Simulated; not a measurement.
An input:

Input:
```yaml
crystal:
  lattice:
    - [0.0, 2.7146445722, 5.75051123]
    - [1.7127674884, 0.0, 5.75051123]
    - [1.7127674884, 2.7146445722, 0.0]
  atoms:
    - { symbol: Hg, position: [0.8690480256, 0.8690480256, 0.1309519744] }
    - { symbol: Hg, position: [0.1309519744, 0.1309519744, 0.8690480256] }
kpoints:
  mp_grid: { grid: [14, 14, 14] }
hamiltonian:
  xc: r2scan
  pseudopotentials: { kind: paw }
scf:
  occupations: { method: gaussian, width: 0.1 }
relax:
  f_tol: 0.01
  max_steps: 60
  cell: { stress_tol: 0.008 }
output: { eigenvalues: true }
```

How many symmetry operations and irreducible k-points will the run report?

8 operations, 428 of 2744 k-points.

With a cutoff of 500 eV, how many plane waves at Γ?

1331.

It took roughly 7 core-minutes on shared server cores.

Space group Fmmm. The first step of the workflow began from a Materials Project structure, measured or hypothetical; the Crystallography Open Database copy checked does not list it. It is not the usual solid phase (space group No. 166). The r²SCAN relaxation kept the symmetry of its start; its stability against distortions is not shown here. The substance is a gas or liquid at ambient conditions. Scalar-relativistic: spin–orbit coupling is off unless named, which matters more the heavier the elements.

Potentials: the later of the program's two PAW sets.

The program is a plane-wave DFT code.
